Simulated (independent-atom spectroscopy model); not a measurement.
Simulated for a thin foil from relativistic binary-encounter-Bethe cross sections with tabulated yields, Coster-Kronig feeding and branching; no absorption or detector response. Only a fixed set of main lines is modelled (Kα, Kβ; from Sc Lℓ, Lη, Lα, Lβ1-4,6,15, Lγ1-3; from Gd Mα and Mβ, which are rough), and Siegbahn partners within 80 eV are merged at their weighted mean. Lines under 0.5 % are left out. Conditions: 200 keV beam, spectrum up to 20 keV.

Problem. Every element of the compound shows at least one peak. Which elements are present, and in what ratio?

```
energy (keV)  relative intensity
       1.348                53.5
       1.388                19.0
       2.634                 3.7
       2.806                 1.1
       2.984               100.0
       3.151                38.0
       3.223                 9.4
       3.256                0.71
       3.348                 9.1
       3.520                 3.6
       3.747                 1.7
       5.943                 2.0
       6.716                47.0
       6.790                0.54
       7.471                 4.0
       7.526                20.8
       7.653                 5.5
       7.910                 8.0
       8.757                 3.7
       9.072                 2.3
```

In this model the signal per atom, relative to the largest, is 1.00 for the peak at 1.348, 0.934 for the peak at 2.984.

Solution. HoAg₂. Assignments: 1.348 Ho Mα1,2, 1.388 Ho Mβ, 2.634 Ag Lℓ, 2.806 Ag Lη, 2.984 Ag Lα1,2, 3.151 Ag Lβ1, 3.223 Ag Lβ3,4, 3.256 Ag Lβ6, 3.348 Ag Lβ2,15, 3.520 Ag Lγ1, 3.747 Ag Lγ2,3, 5.943 Ho Lℓ, 6.716 Ho Lα1,2, 6.790 Ho Lη, 7.471 Ho Lβ4, 7.526 Ho Lβ1, 7.653 Ho Lβ3, 7.910 Ho Lβ2,15, 8.757 Ho Lγ1, 9.072 Ho Lγ2,3. Intensity over signal per atom gives Ho 53.5/1.00 ≈ 54, Ag 100.0/0.934 ≈ 110, in the ratio 1 : 2.
